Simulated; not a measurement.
**Question.** Name crystals whose computed values (plane-wave PAW PBEsol) fall in these windows: gap (eV) 2.4 to 3.5; B₀ by P(V) fit (GPa) 89 to 120.

**Answer.** 

```csv
crystal,gap (eV),B₀ by P(V) fit (GPa)
"CdF2, fluorite",2.94,108
"SrO, rock salt",3.20,93.8
"ZnF2, rutile",3.45,105
"BeS, zinc blende",2.91,97.2
```
Others may fit too.

All cells were relaxed under the symmetry of their starts (and spin orders); stability against distortions was not tested throughout. Scalar-relativistic: spin–orbit coupling is off unless named, which matters more the heavier the elements.

Potentials: the later of the program's two PAW sets.
